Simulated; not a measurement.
## Data sheet: CeCu2SiGe (DFT)

CeCu2SiGe:
```cif
data_Ce2Cu4Ge2Si2
_chemical_formula_sum 'Ce2 Si2 Cu4 Ge2'
_space_group_name_H-M_alt 'I4mm'
_space_group_IT_number 107
_space_group_name_Hall 'I 4 -2'
_cell_length_a 4.10400
_cell_length_b 4.10400
_cell_length_c 9.89235
_cell_angle_alpha 90.000
_cell_angle_beta 90.000
_cell_angle_gamma 90.000
loop_
_atom_site_label
_atom_site_type_symbol
_atom_site_symmetry_multiplicity
_atom_site_Wyckoff_symbol
_atom_site_fract_x
_atom_site_fract_y
_atom_site_fract_z
_atom_site_occupancy
Ce1 Ce 2 a 0.00000 0.00000 0.00154 1
Si1 Si 2 a 0.00000 0.00000 0.62546 1
Cu1 Cu 4 b 0.00000 0.50000 0.24580 1
Ge1 Ge 2 a 0.00000 0.00000 0.38140 1
```
(The calculation used a cell of 5 atoms; values per cell refer to that cell.)

Space group I4mm (No. 107); conventional cell a = 4.104 Å, b = 4.104 Å, c = 9.892 Å, α = 90.00°, β = 90.00°, γ = 90.00°.

Method: plane-wave PAW r²SCAN. Geometry: relaxed at this level of theory. Other levels are named where they apply.

**Cell and energy**

```json
{
 "volume_per_atom": "16.66 Å³",
 "density": "7.33 g/cm³",
 "Formation energy from the elements (no fitted shifts)": "-0.56 eV/atom"
}
```

**Electronic structure**

```json
{
 "electronic_character": "metallic (no gap)",
 "Density of states at the Fermi level": "0.69 states/eV per atom (mean over ±0.08 eV)"
}
```

**Charges**

```json
{
  "bader_charges": "Ce +1.51, Si -0.33, Cu -0.24, Ge -0.70 e"
}
```

The first step of the workflow began from a Materials Project structure, measured or hypothetical; the Crystallography Open Database copy checked does not list it. Whether it is the stable phase at ambient conditions was not checked. Symmetry was held in the r²SCAN relaxation; its stability against distortions is not shown here. No spin polarisation was allowed. The 4f shell is in the valence. No Hubbard U is applied. The references are the lowest solids computed at this level, not always the standard phases. Spin–orbit coupling is left out wherever it is not named.

Potentials: the later of the program's two PAW sets.
